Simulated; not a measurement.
VPt3:
```cif
data_Pt3V
_chemical_formula_sum 'V1 Pt3'
_space_group_name_H-M_alt 'P 1'
_space_group_IT_number 1
_cell_length_a 3.89912
_cell_length_b 3.89912
_cell_length_c 3.89912
_cell_angle_alpha 90.000
_cell_angle_beta 90.000
_cell_angle_gamma 90.000
loop_
_space_group_symop_operation_xyz
  'x, y, z'
loop_
_atom_site_label
_atom_site_type_symbol
_atom_site_fract_x
_atom_site_fract_y
_atom_site_fract_z
_atom_site_occupancy
V1 V 0.00000 0.00000 0.00000 1
Pt1 Pt 0.50000 0.50000 0.00000 1
Pt2 Pt 0.00000 0.50000 0.50000 1
Pt3 Pt 0.50000 0.00000 0.50000 1
```
The run started spin-polarised and ended ferromagnetic, with 1.44 μB per cell.

Relaxed with r²SCAN.

Question: Which orbitals make up the states near the Fermi level at the r²SCAN level (PAW)?

Answer: Within 0.5 eV of the Fermi level: Pt 5d 54 %, V 3d 42 %. Projections are on Löwdin-orthogonalised atomic valence shells; empty p or d shells of many metals are not among them.

Question: Tabulate the density of states.

Answer: States/eV per cell of 4 atoms, in 0.25 eV bins, energy from the Fermi level.

| E (eV) | total | Pt 5d | V 3d | Pt 6s |
|---|---|---|---|---|
| -7.85 | 0.86 | 0.16 | 0.01 | 0.60 |
| -7.60 | 0.99 | 0.26 | 0.02 | 0.63 |
| -7.35 | 1.66 | 0.75 | 0.07 | 0.77 |
| -7.10 | 1.56 | 0.92 | 0.07 | 0.52 |
| -6.85 | 1.88 | 1.30 | 0.10 | 0.40 |
| -6.60 | 3.81 | 2.58 | 0.24 | 0.70 |
| -6.35 | 6.75 | 4.86 | 0.39 | 1.07 |
| -6.10 | 6.76 | 5.55 | 0.35 | 0.62 |
| -5.85 | 5.66 | 4.99 | 0.27 | 0.25 |
| -5.60 | 4.76 | 4.23 | 0.23 | 0.18 |
| -5.35 | 4.38 | 3.90 | 0.21 | 0.13 |
| -5.10 | 3.91 | 3.48 | 0.19 | 0.13 |
| -4.85 | 4.40 | 3.91 | 0.23 | 0.14 |
| -4.60 | 4.68 | 4.26 | 0.18 | 0.13 |
| -4.35 | 6.27 | 5.54 | 0.36 | 0.21 |
| -4.10 | 5.98 | 5.20 | 0.29 | 0.30 |
| -3.85 | 4.87 | 4.16 | 0.23 | 0.30 |
| -3.60 | 3.67 | 3.06 | 0.23 | 0.24 |
| -3.35 | 6.13 | 5.16 | 0.58 | 0.25 |
| -3.10 | 7.29 | 6.04 | 0.81 | 0.30 |
| -2.85 | 5.86 | 4.83 | 0.64 | 0.26 |
| -2.60 | 5.16 | 4.25 | 0.57 | 0.19 |
| -2.35 | 6.84 | 5.79 | 0.69 | 0.17 |
| -2.10 | 5.33 | 4.52 | 0.46 | 0.15 |
| -1.85 | 3.86 | 3.01 | 0.48 | 0.14 |
| -1.60 | 3.90 | 2.84 | 0.62 | 0.14 |
| -1.35 | 3.18 | 2.21 | 0.48 | 0.13 |
| -1.10 | 2.84 | 1.72 | 0.51 | 0.16 |
| -0.85 | 2.50 | 1.36 | 0.68 | 0.11 |
| -0.60 | 3.72 | 1.71 | 1.71 | 0.07 |
| -0.35 | 4.25 | 2.45 | 1.62 | 0.05 |
| -0.10 | 3.81 | 2.25 | 1.42 | 0.05 |
| 0.15 | 3.27 | 1.64 | 1.47 | 0.07 |
| 0.40 | 2.42 | 1.04 | 1.22 | 0.07 |
| 0.65 | 2.36 | 0.82 | 1.34 | 0.09 |
| 0.90 | 3.25 | 1.02 | 1.95 | 0.13 |
| 1.15 | 3.69 | 0.92 | 2.24 | 0.25 |
| 1.40 | 4.96 | 1.15 | 3.12 | 0.36 |
| 1.65 | 4.08 | 1.12 | 2.20 | 0.50 |
| 1.90 | 4.33 | 1.24 | 2.13 | 0.62 |
| 2.15 | 2.49 | 0.42 | 1.69 | 0.17 |
| 2.40 | 2.12 | 0.27 | 1.49 | 0.15 |
| 2.65 | 2.17 | 0.27 | 1.44 | 0.19 |
| 2.90 | 1.58 | 0.19 | 0.84 | 0.23 |
| 3.15 | 1.10 | 0.14 | 0.42 | 0.21 |
| 3.40 | 0.94 | 0.12 | 0.29 | 0.20 |
| 3.65 | 1.03 | 0.11 | 0.32 | 0.22 |
| 3.90 | 1.45 | 0.14 | 0.50 | 0.30 |
| 4.15 | 1.33 | 0.12 | 0.37 | 0.29 |
| 4.40 | 1.20 | 0.11 | 0.28 | 0.26 |
| 4.65 | 1.09 | 0.09 | 0.20 | 0.25 |

Space group Pm-3m (Cu3Au type). The workflow started from a Materials Project entry (that database holds measured and hypothetical structures alike); the Crystallography Open Database files this formula in space group No. 221, but the cells were not matched. Its standing as an ambient phase is unchecked. The cell was relaxed with r²SCAN under the symmetry of its start; its stability against distortions is not shown here. Magnetic state: ferromagnetic, chosen from 3 collinear starts compared on coarse meshes (ties went to the first, and starts can fall back to one state), not a proven ground state. Other orbital occupations within this spin state were not tried. Scalar-relativistic: spin–orbit coupling is off unless named, which matters more the heavier the elements.

Potentials: the later of the program's two PAW sets.
